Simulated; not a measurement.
Input file for the program:

Input:
```yaml
crystal:
  lattice:
    - [8.8273374746, 0.0, 0.0]
    - [0.0, 5.6724536627, 0.0]
    - [0.0, 0.0, 10.6478538012]
  atoms:
    - { symbol: Ba, position: [0.3472223399, 0.75, 0.4205315148] }
    - { symbol: Ba, position: [0.6527776601, 0.25, 0.5794684852] }
    - { symbol: Ba, position: [0.1527776601, 0.25, 0.9205315148] }
    - { symbol: Ba, position: [0.8472223399, 0.75, 0.0794684852] }
    - { symbol: Ba, position: [0.4796495226, 0.75, 0.8220974501] }
    - { symbol: Ba, position: [0.5203504774, 0.25, 0.1779025499] }
    - { symbol: Ba, position: [0.0203504774, 0.25, 0.3220974501] }
    - { symbol: Ba, position: [0.9796495226, 0.75, 0.6779025499] }
    - { symbol: Sn, position: [0.2507723235, 0.75, 0.1024708164] }
    - { symbol: Sn, position: [0.7492276765, 0.25, 0.8975291836] }
    - { symbol: Sn, position: [0.2492276765, 0.25, 0.6024708164] }
    - { symbol: Sn, position: [0.7507723235, 0.75, 0.3975291836] }
kpoints:
  mp_grid: { grid: [3, 5, 3] }
hamiltonian:
  xc: r2scan
  pseudopotentials: { kind: paw }
scf:
  occupations: { method: gaussian, width: 0.01 }
relax:
  f_tol: 0.01
  max_steps: 60
  cell: { stress_tol: 0.004 }
output: { eigenvalues: true }
```

Output (shortened):

```
Pseudopotential: Ba, paw, valence charge 10
Pseudopotential: Sn, paw, valence charge 14
Functional definition: r2SCAN
Crystal: 12 atoms, lattice volume = 533.166 Å³
Basis set: ecut = 500 eV, 13523 PW (Γ), exchange–correlation on 288×180×320 points (64 copies of the dense FFT grid, shifted against one another)
Bands: 82, of which v1, the nominal top of the filled ones, is band 68 counted from 1 (67 counted from 0)
Symmetry: 8 space group operations
Space group: Pnma (ITA 62), of the structure as read, at distance tolerance 8.1e-5 Å
k-points: 12 of 45
SCF 1 converged in 7 iterations: F = -71879.463125 eV  dr2 = 7.98e-8
relax step   1: F+E_penalty+E_count = -71879.46312484 eV  Δ(F+E_penalty+E_count) = +0.000e0 eV  max|allowed force component| = 4.092e-3 eV/Å  Δτ_max = 0.0000 Å  P = -0.004 GPa  Ω = 533.166 Å³  (7 SCF iters, dr2 threshold 1.00e-7 eV, accepted)
Crystal: 12 atoms, lattice volume = 533.105 Å³
SCF 2 converged in 7 iterations: F = -71879.463164 eV  dr2 = 4.20e-11
relax step   2: F+E_penalty+E_count = -71879.46316353 eV  Δ(F+E_penalty+E_count) = -3.869e-5 eV  max|allowed force component| = 1.691e-3 eV/Å  Δτ_max = 0.0018 Å  P = -0.001 GPa  Ω = 533.105 Å³  energy of the carried Pulay correction = +7.323e-7 eV  (7 SCF …
Crystal: 12 atoms, lattice volume = 533.034 Å³
Basis set: ecut = 500 eV, 13503 PW (Γ), exchange–correlation on 288×180×320 points (64 copies of the dense FFT grid, shifted against one another)
SCF 3 converged in 7 iterations: F = -71879.463195 eV  dr2 = 1.29e-10
relax step   3: F+E_penalty+E_count = -71879.46319465 eV  Δ(F+E_penalty+E_count) = -3.112e-5 eV  max|allowed force component| = 7.591e-4 eV/Å  Δτ_max = 0.0020 Å  P = -0.001 GPa  Ω = 533.034 Å³  energy of the carried Pulay correction = +1.567e-6 eV  (7 SCF …
Crystal: 12 atoms, lattice volume = 532.959 Å³
SCF 4 converged in 7 iterations: F = -71879.463199 eV  dr2 = 7.99e-12
relax step   4: F+E_penalty+E_count = -71879.46319933 eV  Δ(F+E_penalty+E_count) = -4.681e-6 eV  max|allowed force component| = 7.655e-4 eV/Å  Δτ_max = 0.0008 Å  P = +0.001 GPa  Ω = 532.959 Å³  energy of the carried Pulay correction = +2.428e-6 eV  (7 SCF …
Crystal: 12 atoms, lattice volume = 532.959 Å³
SCF 5 converged in 9 iterations: F = -71879.463197 eV  dr2 = 1.06e-13
relax step   5: F+E_penalty+E_count = -71879.46319718 eV  Δ(F+E_penalty+E_count) = +2.145e-6 eV  max|allowed force component| = 7.654e-4 eV/Å  Δτ_max = 0.0000 Å  P = +0.001 GPa  Ω = 532.959 Å³  stress off target by 1.54e-3 GPa  SCF on the basis re-selected at …
SCF converged after 9 iterations
Stability not checked: this state was not tested for a lower state beside it, because too few of the mixer's solves of this state at the end of the SCF gave a …
Free energy (F): -71879.463197 eV
Harris-Foulkes:  -71879.463197 eV  (|F-HF|=1.46e-11)
Internal energy: -71879.463197 eV  (E = F + TS)
E sigma→0 (E₀):  -71879.463197 eV
Fermi energy:    7.712391 eV
--- Per-component energies (eV) ---
  E_band       = -1021.555209
  E_kinetic    = 2092.176965
  E_local      = -7474.853832  (includes V_loc(G=0)·N_el)
  E_nonlocal   = 315.469838
  E_hartree    = 3650.907571
  E_xc         = -2749.994673
  E_vxc        = -1590.589394  (∫ρ·V_xc dr)
  E_paw        = -58656.341661  (= ΣΔE_a)
  E_vpaw       = -1749.291048  (= ΣTr[D̂ρ^β])
  E_aug_tail   = -0.000007  (compensation charges beyond the density's cutoff)
  E_vtau       = 83.717146  (kinetic-family band-sum trace: ∫τ·v_τ [+ j·A + Jᵃ·Aᵃ] dr)
  E_ewald      = -9060.332004
  E_core_change = 3.504607  (= ΣΔE_core)
  E_smearing   =  0.000000  (= −TS)
  E_closure    = 0.000000  (closes the sum)
  Σ components = -71879.463197   (vs F -71879.463197, Δ=0.00e0)
--- Forces (eV/Å), atoms counted from 1 ---
  atom   1  Ba     0.00010772     0.00000000     0.00044292
  atom   2  Ba    -0.00010772     0.00000000    -0.00044292
  atom   3  Ba    -0.00010772     0.00000000     0.00044292
  atom   4  Ba     0.00010772     0.00000000    -0.00044292
  atom   5  Ba    -0.00018677     0.00000000    -0.00028513
  atom   6  Ba     0.00018677     0.00000000     0.00028513
  atom   7  Ba     0.00018677     0.00000000    -0.00028513
  atom   8  Ba    -0.00018677     0.00000000     0.00028513
  atom   9  Sn     0.00010063     0.00000000    -0.00076539
  atom  10  Sn    -0.00010063     0.00000000     0.00076539
  atom  11  Sn    -0.00010063     0.00000000    -0.00076539
  atom  12  Sn     0.00010063     0.00000000     0.00076539
  max |Σ_I F_I| component: 1.19e-18 eV/Å
--- Stress (GPa, compression-positive) ---
        0.001537       0.000000       0.000000
        0.000000      -0.000274       0.000000
        0.000000       0.000000       0.001134
  P = ⅓ Tr σ = 0.0008 GPa (0.008 kbar)
--- Band table (eV; the first three rows and the last of 12) ---
  k-point 0: bands = ["-21.9917", "-21.9816", "-21.9786", "-21.9722", "-21.5938", "-21.5893", "-21.5683", "-21.5669", "-13.1270", "-13.1255", "-13.1253", "-13.1251", "-13.1238", "-13.1234", "-13.1228", "-13.1223", "-13.1206", "-13.1187", "-13.1187", …
  k-point 1: bands = ["-21.9898", "-21.9852", "-21.9759", "-21.9732", "-21.5927", "-21.5905", "-21.5679", "-21.5672", "-13.1267", "-13.1261", "-13.1252", "-13.1250", "-13.1236", "-13.1231", "-13.1231", "-13.1226", "-13.1203", "-13.1194", "-13.1185", …
  k-point 2: bands = ["-21.9896", "-21.9814", "-21.9778", "-21.9726", "-21.5911", "-21.5881", "-21.5705", "-21.5699", "-13.1269", "-13.1258", "-13.1257", "-13.1253", "-13.1228", "-13.1227", "-13.1222", "-13.1217", "-13.1205", "-13.1188", "-13.1187", …
  k-point 11: bands = ["-21.9822", "-21.9809", "-21.9773", "-21.9763", "-21.5845", "-21.5844", "-21.5765", "-21.5764", "-13.1262", "-13.1260", "-13.1258", "-13.1257", "-13.1218", "-13.1217", "-13.1213", "-13.1212", "-13.1196", "-13.1193", "-13.1191", …
--- Relaxed structure (4 steps of the walk, 4 accepted, 1 SCFs on fresh bases) ---
  F+E_penalty+E_count = -71879.46319718 eV   max|allowed force component| = 7.654e-4 eV/Å   (the final SCF, on the basis selected at the relaxed cell)
  cell:  # Å, volume = 532.9586 Å³
    - [8.816900713840523, 0.0, 0.0]
    - [0.0, 5.6750790679274115, 0.0]
    - [0.0, 0.0, 10.651373945569777]
  atoms:
    - { symbol: Ba, position: [0.3468055439964006, 0.7499999999999999, 0.42038349237644085] }
    - { symbol: Ba, position: [0.6531944560035994, 0.24999999999999997, 0.5796165076235592] }
    - { symbol: Ba, position: [0.1531944560035993, 0.24999999999999997, 0.9203834923764411] }
    - { symbol: Ba, position: [0.8468055439964004, 0.7499999999999999, 0.07961650762355907] }
    - { symbol: Ba, position: [0.48005165090295376, 0.7499999999999999, 0.8220473415867743] }
    - { symbol: Ba, position: [0.519948349097046, 0.24999999999999997, 0.17795265841322586] }
    - { symbol: Ba, position: [0.01994834909704615, 0.24999999999999997, 0.3220473415867742] }
    - { symbol: Ba, position: [0.9800516509029538, 0.7499999999999999, 0.6779526584132258] }
    - { symbol: Sn, position: [0.250885813974945, 0.7499999999999999, 0.10227159557886258] }
    - { symbol: Sn, position: [0.7491141860250548, 0.24999999999999997, 0.8977284044211375] }
    - { symbol: Sn, position: [0.24911418602505492, 0.24999999999999997, 0.6022715955788626] }
    - { symbol: Sn, position: [0.750885813974945, 0.7499999999999999, 0.39772840442113744] }
```

Cost: roughly 6 core-minutes on shared cores.

The workflow started from a Materials Project entry (that database holds measured and hypothetical structures alike); the Crystallography Open Database copy checked does not list it. Whether it is the stable phase at ambient conditions was not checked. The r²SCAN relaxation kept the symmetry of its start; whether a distortion lowers the energy is not shown. Spin–orbit coupling is left out wherever it is not named.

Potentials: the later of the program's two PAW sets.

The program is a plane-wave DFT code.
